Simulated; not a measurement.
Is this B3P2 stable against decomposition?

These are results of DFT PBE, scalar-relativistic, plane waves, PAW, not measurements. All cells share a 420 eV cutoff and Γ-centred k meshes spaced about 0.3 Å⁻¹ or finer (0.25 for metals, 2π included). No spin polarisation.

Formation energies are uncorrected and refer to the elements' standard structures at the same level. The references include black phosphorus.

All energies are static (0 K, no zero-point motion). The reference form of P is held partly by dispersion forces, which this level lacks.

The competitors are the elements and 2 reference phases of this chemical system (from databases or known types: B6P, BP), relaxed at the same level; other known phases may be missing.

The candidate was reached from: a cell proposed by chemical analogy.

Space group I4_1/amd:1 (No. 141). a = 3.156 Å, b = 3.156 Å, c = 21.864 Å, α = 90.00°, β = 90.00°, γ = 90.00°
| atom | site | symmetry | x | y | z |
| --- | --- | --- | --- | --- | --- |
| B | 8e | 2mm. | 0.0000 | 0.0000 | 0.3939 |
| B | 4a | -4m2 | 0.0000 | 0.0000 | 0.0000 |
| P | 8e | 2mm. | 0.5000 | 0.5000 | 0.3031 |

The lowest competing mixture at this composition:

```json
{"phase": "BP", "space group": "F-43m (No. 216)", "source": "Materials Project", "share of atoms": "0.7200", "ΔE_f (eV/atom)": "-0.429"}
{"phase": "B6P", "space group": "R-3m (No. 166)", "source": "Materials Project", "share of atoms": "0.2800", "ΔE_f (eV/atom)": "-0.297"}
```

Problem. What are the hull's energy here, the candidate's formation energy and its margin?

Solution. The hull lies at -0.392 eV/atom, the weighted sum of the last column. The candidate has -0.132 eV/atom, which is 0.26 eV/atom above it. The candidate matches no cell in the subsets of the Crystallography Open Database and the Materials Project at hand. The margin is far too high for a likely synthesis. It holds B–B chains (shortest 1.78 Å).
